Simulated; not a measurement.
Li₂CN₂ in space group I4/mmm (No. 139; N on 4e, C on 2a, Li on 4d) at seven volumes, PBE (plane waves, PAW), shape and atoms relaxed at each. One row is withheld.

| V (Å³/atom) | P (GPa) | gap on the k-mesh (eV) |
|---|---|---|
| 10.894 | 5.16 | 3.87 |
| 11.253 | ? | ? |
| 11.612 | 1.48 | 3.79 |
| 11.971 | 0.00 | 3.75 |
| 12.331 | -1.27 | 3.71 |
| 12.690 | -2.38 | 3.68 |
| 13.049 | -3.33 | 3.65 |

Question: Fit the shown pressures and predict the withheld one.

Answer: P = (3/2)B₀(x^(7/2) − x^(5/2))[1 + (3/4)(B′ − 4)(x − 1)] with x = (V₀/V)^(2/3). Least squares on the six rows gives V₀ = 11.972 Å³/atom, B₀ = 45.6 GPa, B′ = 3.84. At V = 11.253, x = 1.0422 and P = 3.18 GPa. The run itself gave 3.20 GPa.

Question: Do the same for the gap.

Answer: A parabola in y = ln(V/V₀) gives E_g = 3.75 + (-1.2)y + (1)y² eV; at y = -0.0619 that is 3.83 eV. The run gave 3.83 eV.

The workflow started from an entry of the Crystallography Open Database (COD). Whether it is the stable phase at ambient conditions was not checked. The cell was relaxed with PBE under the symmetry of its start; its stability against distortions is not shown here.

Potentials: the later of the program's two PAW sets.
